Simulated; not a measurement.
ZnIn₂O₄ in space group I-4 (No. 82; In on 2b, In on 2d, Zn on 2a, O on 8g) under volume change, the unnamed program at the PBE level (PAW), shape and atoms relaxed at each volume.

```
V (Å³/atom)  E − E(relaxed) (meV/atom)  P (GPa)  gap on the k-mesh (eV)
-----------  -------------------------  -------  ----------------------
15.045                            28.5     6.37                    0.87
15.541                            12.4     4.09                    0.89
16.037                             3.0     1.98                    0.89
16.533                             0.0     0.00                    0.88
17.029                             2.9    -1.86                    0.85
17.525                            11.4    -3.58                    0.81
18.021                            25.0    -5.17                    0.75
```

What does a third-order Birch–Murnaghan fit give for V₀, B₀ and B′?

V₀ = 16.53 Å³/atom, B₀ = 64.1 GPa, B′ = 1.4.

The cell is a constructed one: a structure type filled with these elements; neither database checked (COD, Materials Project) lists it. Its standing as an ambient phase is unchecked. The cell was relaxed with PBE under the symmetry of its start; whether a distortion lowers the energy is not shown. Scalar-relativistic: spin–orbit coupling is off unless named, which matters more the heavier the elements.

Potentials: the earlier of the program's two PAW sets.
